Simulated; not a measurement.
MgO:
Space group P4₂/mnm (No. 136); a = b = 5.510 Å, c = 3.276 Å, α = β = γ = 90.00°

```json
[
 {"atom": "Mg", "site": "4g", "symmetry": "m.2m", "x": "0.1795", "y": "0.1795", "z": "0.5000"},
 {"atom": "O", "site": "4f", "symmetry": "m.2m", "x": "0.3166", "y": "0.3166", "z": "0.0000"}
]
```

Relaxed at zero pressure with PBEsol in a plane-wave PAW code.

Task: The volume is lowered by 3 % and shape and atoms relax at that volume. What pressure results, and how do the axes share the change?

Result: 3.4 GPa; a -1.4 %, b -1.4 %, c -0.2 %; the energy rises by 4 meV/atom.

Task: The gap sampled on the k-mesh is 3.37 eV before. And after?

Result: 3.50 eV.

Task: Give the new structure.

Result: 
Space group P4₂/mnm (No. 136); a = 5.433 Å, b = 5.433 Å, c = 3.269 Å, α = 90.00°, β = 90.00°, γ = 90.00°

```csv
atom,site,symmetry,x,y,z
Mg,4g,m.2m,0.1803,0.1803,0.5000
O,4f,m.2m,0.3155,0.3155,0.0000
```

The phase is kept; no other phase was compared at this pressure.

Space group P4_2/mnm. The start of the workflow was typed in or built on a structure type; neither database checked (COD, Materials Project) lists it. It is not the phase usual at ambient conditions (space group No. 225). The cell was relaxed with PBEsol under the symmetry of its start; phonons on a q-mesh show no instability.

Potentials: the later of the program's two PAW sets.
